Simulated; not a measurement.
# Stability checks on a candidate for Mg2TeS

It was relaxed at this level from a Materials Project cell.

Method: DFT PBE, scalar-relativistic, plane waves, PAW. Settings of the last relaxation (4-atom cell): 420 eV, 6×6×6 k points, Gaussian smearing of 0.02 eV, no spin polarisation.

```cif
data_structure
_symmetry_space_group_name_H-M 'R3m:H'
_symmetry_Int_Tables_number 160
_cell_length_a 4.3012
_cell_length_b 4.3012
_cell_length_c 21.2623
_cell_angle_alpha 90.000
_cell_angle_beta 90.000
_cell_angle_gamma 120.000
_cell_volume 340.66
loop_
_atom_site_label
_atom_site_type_symbol
_atom_site_symmetry_multiplicity
_atom_site_Wyckoff_symbol
_atom_site_fract_x
_atom_site_fract_y
_atom_site_fract_z
_atom_site_occupancy
Mg1 Mg 3 a 0.66667 0.33333 0.32410 1
Mg2 Mg 3 a 0.33333 0.66667 0.17699 1
Te1 Te 3 a 0.00000 0.00000 0.12274 1
S1 S 3 a 0.33333 0.66667 0.29283 1
```

Formation energies are uncorrected and refer to the elements' standard structures at the same level.

Q: These tests were run: energy against the elements; random kick, then relaxation without symmetry; phonons on a 2×2×2 q mesh. What do they show?

A:

```csv
test,result
energy against the elements,−1.090 eV/atom
"random kick, then relaxation without symmetry",returns
phonons on a 2×2×2 q mesh,no imaginary mode on the mesh
```

It fails none of these tests. Competing phases weren't compared here.

Spin–orbit coupling, which can matter for Te, is left out. The reference forms of S and Te are held partly by dispersion forces, which this level lacks. The kick test ran on a coarse mesh. The run for the phonons used a 6×6×6 k mesh.

Wall-clock times, where recorded: PBE single point (4 atoms), 3.4 s; PBE cell relaxation (4 atoms), 15 s; PBE phonon run, 14 min. They ran on one thread of Intel Xeon 6975P-C (Granite Rapids). Launch command: `dft run input.yaml --threads 1 --pin off --max-ram 2560MiB --backend cpu --events-out ev --progress --plain --runs-dir out`. This isn't a like-for-like benchmark. The hosts were shared with other jobs. The program was a development build.
